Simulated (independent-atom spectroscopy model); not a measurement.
Simulated without chemical shifts from Dirac-Slater cross sections, dipole angular factors and TPP-2M paths; analyser transmission is flat. The TPP-2M gap parameter is set to 0, which shortens the paths if the solid is an insulator. At this photon energy non-dipole terms are ignored and TPP-2M is extrapolated. Listed are full shells bound by more than 14 eV, with kinetic energy above 150 eV and area above 1 % of the strongest (a doublet is listed only if both partners pass the cuts on binding and kinetic energy, and then whole if its stronger partner passes 1 %); Auger lines and the 2s levels of N, O and F are left out, and shallow levels are bands in real solids. Conditions: photon energy 2984.3 eV, 90° between source and analyser; density 6.547 g/cm³.

Q: Which composition gives this spectrum?

```
binding energy (eV)  relative intensity
               16.8                 4.5
               19.3                 2.4
               29.2                 1.3
               29.8                0.92
               34.3                 2.7
              102.5                20.5
              105.3                14.7
              120.8                 8.9
              124.9                 4.7
              180.1                 7.5
              196.0                27.6
              205.8                14.4
              274.7                13.3
              532.0                 2.8
              836.0               100.0
              853.0                70.8
             1128.0                94.2
             1209.0                46.5
             1217.0                53.0
             1248.1                27.6
             1362.0                34.8
             1414.6                29.3
```

In this model the signal per atom, relative to the largest, is 1.00 for the peak at 836.0, 0.883 for the peak at 1217.0, 0.142 for the peak at 532.0.

A. La₅Ge₃O
B. La₁₀Ge₃O₂
C. La₂Ge₂O₇
D. La₂Ge₃O₉

A: A. Assignments: 16.8 La 5p3/2, 19.3 La 5p1/2, 29.2 Ge 3d5/2, 29.8 Ge 3d3/2, 34.3 La 5s, 102.5 La 4d5/2, 105.3 La 4d3/2, 120.8 Ge 3p3/2, 124.9 Ge 3p1/2, 180.1 Ge 3s, 196.0 La 4p3/2, 205.8 La 4p1/2, 274.7 La 4s, 532.0 O 1s, 836.0 La 3d5/2, 853.0 La 3d3/2, 1128.0 La 3p3/2, 1209.0 La 3p1/2, 1217.0 Ge 2p3/2, 1248.1 Ge 2p1/2, 1362.0 La 3s, 1414.6 Ge 2s. Intensity over signal per atom gives La 100.0/1.00 ≈ 100, Ge 53.0/0.883 ≈ 60, O 2.8/0.142 ≈ 20, in the ratio 5 : 3 : 1.
